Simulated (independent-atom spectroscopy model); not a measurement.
**MgH₁₂Cl₂O₆: neutron scattering length density**

Material: MgH₁₂Cl₂O₆, density 1.562 g/cm³ (from a DFT-relaxed cell). Calculated from tabulated bound coherent scattering lengths (real part) and cross sections, with absorption scaled as 1/v; nuclear scattering only.

Wavelength 1.798 Å, hydrogen as deuterium at the same cell volume (the density given is that of the natural compound).

- Scattering length density: 6.45 × 10⁻⁶ Å⁻²
- Critical q: 0.0180 Å⁻¹
- Absorption coefficient: 0.310 cm⁻¹
- Incoherent coefficient: 0.163 cm⁻¹
- N × coherent cross section (no crystal structure): 0.551 cm⁻¹
- 1/e length, absorption and incoherent: 21.1 mm
- X-ray scattering length density at Cu Kα (rₑNΣf₁, Henke): 14.0 × 10⁻⁶ Å⁻²
